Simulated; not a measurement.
# Bi₂Te₃ — electric field gradients

The cell is a computed structure from the Materials Project (it need not be an observed phase), atoms as given.

```
CELL_PARAMETERS angstrom
2.20907 1.27540 10.75243
-2.20907 1.27540 10.75243
0.00000 -2.55081 10.75243
ATOMIC_POSITIONS crystal
Bi 0.60317 0.60317 0.60317
Bi 0.39683 0.39683 0.39683
Te 0.78319 0.78319 0.78319
Te 0.00000 0.00000 0.00000
Te 0.21681 0.21681 0.21681
```

Atoms are numbered from 1 in the order listed; like atoms form one site, named after its first atom.

All values are calculated (DFT, r2SCAN, plane waves and PAW, scalar-relativistic, 500 eV cutoff, Γ-centred 9×9×9 k-points, Fermi–Dirac smearing 0.01 eV), not measured.

C_Q = eQV_zz/h, which is 24.18 MHz for Q = 1 b and V_zz = 10²¹ V/m²; η = (V_xx − V_yy)/V_zz. ν_Q = 3|C_Q|/[2I(2I − 1)].

²⁰⁹Bi: I = 9/2, Q = -516.0 mb. Q values from Pyykkö, Mol. Phys. 116, 1328 (2018).

(1) Give the quadrupolar parameters of the distinct sites.

Results:

(1) 

| site | atoms (order as listed) | first shell | C_Q (MHz) | η | ν_Q (MHz) |
| --- | --- | --- | --- | --- | --- |
| Bi | 1, 2 | 6 Te at 3.07–3.27 Å | -26.9 | 0.00 | 1.12 |

An axis of threefold or higher order runs through Bi, so V_zz lies along it and η is zero.

Te has no stable isotope with a ground-state quadrupole moment in the table, so these sites are left out.

Spin–orbit coupling is left out, which by the program's warning shifts gradients at and beside heavy atoms such as Bi by some per cent, and by up to a factor of two. Newer work puts Q(²⁰⁹Bi) near −420 mb, which would lower these couplings by about a fifth.

The run took 3.7 min of wall time (3.6 min of CPU time) and 1.2 GiB at its peak, on 1 thread of Arm Neoverse N1 (aarch64; 36 cores open to the job, memory cap 3.0 GiB, no GPU), a shared host with a load of 0.9 a core.
